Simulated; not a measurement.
Al₂O₃:
```xyz
5
Lattice="2.9181 0.0000 0.0000 -1.4590 2.5271 0.0000 0.0000 0.0000 35.0000" Properties=species:S:1:pos:R:3 pbc="T T F"
O      1.4590     0.8424    15.3828
Al     0.0000     0.0000    15.9944
O      0.0000     0.0000    17.6835
Al     0.0000     1.6848    18.9676
O      1.4590     0.8424    19.6172
```
The layer is periodic in x and y and isolated along z.

Relaxed with r²SCAN+D4.

### Question
Tabulate the total density of states from the unnamed program at the r²SCAN+D4 level (PAW).

### Answer
States/eV per cell of 5 atoms, means over 0.25 eV bins, energy of the bin centre from the valence-band maximum.

```tsv
E (eV)	total
-7.85	1.32
-7.60	0.64
-7.35	0.62
-7.10	0.68
-6.85	0.76
-6.60	1.05
-6.35	1.50
-6.10	1.27
-5.85	4.27
-5.60	4.56
-5.35	2.38
-5.10	3.66
-4.85	2.98
-4.60	1.33
-4.35	2.53
-4.10	2.84
-3.85	1.28
-3.60	0.80
-3.35	2.01
-3.10	1.54
-2.85	1.58
-2.60	2.67
-2.35	3.75
-2.10	2.69
-1.85	2.73
-1.60	2.40
-1.35	1.79
-1.10	2.50
-0.85	1.99
-0.60	0.81
-0.35	2.88
-0.10	4.83
0.15	0.00
0.40	0.00
0.65	0.00
0.90	0.00
1.15	0.00
1.40	0.00
1.65	0.00
1.90	0.00
2.15	0.00
2.40	0.00
2.65	0.00
2.90	0.00
3.15	0.03
3.40	0.16
3.65	0.18
3.90	0.20
4.15	0.22
4.40	0.25
4.65	0.28
```

Space group P3m1 (polar In2Se3 (zinc-blende-like)-type). The layer was typed in or built on a layer type; whether it exists free-standing was not checked. The r²SCAN+D4 relaxation kept the symmetry of its start; whether a distortion lowers the energy is not shown.

Potentials: the later of the program's two PAW sets.
